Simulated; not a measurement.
RbYb4Al and its competing phases

These are results of an electronic-structure code, DFT PBE, scalar-relativistic, plane waves, PAW, not measurements. All cells share a 420 eV cutoff and Γ-centred k meshes spaced at most about 0.3 Å⁻¹ (about 0.25 or finer for metals, 2π included). No spin polarisation.

Energies over the elements count from the elements' standard structures at the same level, with no fitted energy shifts.

All energies are static (0 K, no zero-point motion). The 4f shell of Yb is treated without a Hubbard U.

The competitors are the elements and 2 reference phases of this chemical system (from databases or known types: YbAl2, YbAl3), relaxed at the same level; other known phases may be missing.

The candidate was reached from: random cell.

```yaml
crystal:
  lattice:
    - [2.91213, 1.68132, 7.90288]
    - [-2.91213, 1.68132, 7.90288]
    - [0.00000, -3.36263, 7.90288]
  atoms:
    - { symbol: Rb, position: [0.50000, 0.50000, 0.50000] }
    - { symbol: Yb, position: [0.70356, 0.70356, 0.70356] }
    - { symbol: Yb, position: [0.29644, 0.29644, 0.29644] }
    - { symbol: Yb, position: [0.87668, 0.87668, 0.87668] }
    - { symbol: Yb, position: [0.12332, 0.12332, 0.12332] }
    - { symbol: Al, position: [0.00000, 0.00000, 0.00000] }
```

The lowest competing mixture at this composition:

```json
{"phase": "Rb", "space group": "-", "source": "element", "share of atoms": "0.1667", "ΔE_f (eV/atom)": "-0.0019"}
{"phase": "Yb", "space group": "-", "source": "element", "share of atoms": "0.5833", "ΔE_f (eV/atom)": "0.000"}
{"phase": "YbAl2", "space group": "Fd-3m (No. 227)", "source": "Materials Project", "share of atoms": "0.2500", "ΔE_f (eV/atom)": "-0.418"}
```

The lowest database cell of Rb (-0.0019) lies slightly below the reference, hence the non-zero entry.

**Question.** What are the hull's energy here, the candidate's formation energy and its margin?

**Answer.** The hull lies at -0.105 eV/atom, the weighted sum of the last column. The candidate has 0.294 eV/atom, which is 0.40 eV/atom above it. The candidate matches no cell in the subsets of the Crystallography Open Database and the Materials Project at hand. The margin is far too high for a likely synthesis.
